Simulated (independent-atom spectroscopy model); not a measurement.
## Ga₄Fe₃: microprobe k-ratios

Material: Ga₄Fe₃, density 7.654 g/cm³ (from a DFT-relaxed cell). k-ratios are calculated against notional pure-element standards by Monte Carlo with 8000 tracks; absorption is included, secondary fluorescence is not, and H to Be give no line.

Input settings:

```yaml
task: "epma"
elements: ["Ga", "Fe"]
counts: [4, 3]
density: 7.654   # g/cm^3
beam_energy: 15.0   # keV
take_off_angle: 40   # deg
```

Beam 15 keV at normal incidence, take-off angle 40°.

```
 line  mass share (%)  k-ratio  k / mass fraction  escaping fraction  mean depth (nm)
Ga Lα            62.5    0.382               0.61               0.44              240
Fe Kα            37.5    0.388               1.03               0.98              170
```

Run: 0.61 s of CPU time on 1 thread of Intel(R) Xeon(R) Processor @ 2.60GHz (shared host), peak memory 0.87 GiB. The time includes the standards where they had not yet been cached.
